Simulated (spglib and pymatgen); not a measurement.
Total pair distribution g(r) of the ideal crystal, all pairs weighted alike, broadened by a Gaussian of σ = 0.08 Å:

| r (Å) | g(r) |
|---|---|
| 2.1 | 0.00 |
| 2.2 | 0.08 |
| 2.3 | 1.40 |
| 2.4 | 5.39 |
| 2.5 | 4.37 |
| 2.6 | 0.83 |
| 2.7 | 1.23 |
| 2.8 | 3.30 |
| 2.9 | 1.91 |
| 3.0 | 0.23 |
| 3.1 | 0.01 |
| 3.2 | 0.00 |
| 3.3 | 0.00 |
| 3.4 | 0.00 |
| 3.5 | 0.00 |
| 3.6 | 0.00 |
| 3.7 | 0.01 |
| 3.8 | 0.24 |
| 3.9 | 1.94 |
| 4.0 | 3.29 |
| 4.1 | 1.17 |
| 4.2 | 0.09 |
| 4.3 | 0.00 |
| 4.4 | 0.01 |
| 4.5 | 0.48 |
| 4.6 | 3.24 |
| 4.7 | 4.72 |
| 4.8 | 2.28 |
| 4.9 | 1.54 |
| 5.0 | 0.49 |
| 5.1 | 0.03 |
| 5.2 | 0.00 |
| 5.3 | 0.00 |
| 5.4 | 0.01 |
| 5.5 | 0.20 |
| 5.6 | 0.76 |
| 5.7 | 0.61 |
| 5.8 | 0.10 |
| 5.9 | 0.03 |
| 6.0 | 0.58 |

Q: To which candidate does the pair distribution belong?
(A) AlCo, Pm-3m (No. 221), a = b = c = 2.8194 Å, α = β = γ = 90.00°
(B) CoSn, P6/mmm (No. 191), a = b = 5.2460 Å, c = 4.1876 Å, α = β = 90.00°, γ = 120.00°
(C) CoGe, C2/m (No. 12), a = 11.6259 Å, b = 3.7103 Å, c = 4.8720 Å, α = γ = 90.00°, β = 99.50°
(D) CoSi2, Fm-3m (No. 225), a = b = c = 5.3128 Å, α = β = γ = 90.00°

A: A, AlCo, Pm-3m (No. 221), a = b = c = 2.8194 Å, α = β = γ = 90.00°

Other candidates: CoSn, DFT-relaxed, Materials Project mp-20536; CoGe, DFT-relaxed, Materials Project mp-21237; CoSi2, DFT-relaxed, Materials Project mp-2379.

The structure is the DFT-relaxed one (GGA, GGA+U or r2SCAN) of Materials Project entry mp-284. Analysis: spglib and pymatgen, 0.01 Å.
